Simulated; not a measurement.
BaS3, in the lowest among the structures calculated here: P-42₁m (No. 113), tP8; a = b = 6.9574 Å, c = 4.2142 Å, α = β = γ = 90.00°; Ba 2a (0.000, 0.000, 0.000); S 4e (0.320, 0.180, 0.473); S 2c (0.500, 0.000, 0.207). Method: PBE (plane waves to 420 eV, PAW, scalar-relativistic). Element references, the lowest calculated here: Ba (Im-3m), S (Fddd).

### Question
Give the formation energy of this P-42₁m form of BaS3 from the elements at the level PBE.

### Answer
-1.09 eV/atom.

### Question
Is it stable against the other phases calculated?

### Answer
Too close to call: BaS3 → BaS2 + S (BaS2 C2/c, S Fddd) changes the energy by less than 0.02 eV/atom.

Hull of the energies calculated here, no anion corrections, zero temperature, no zero-point energy; an uncalculated phase could lie lower. Values are rounded to 0.01 eV/atom. The compounds carry no spin polarisation.
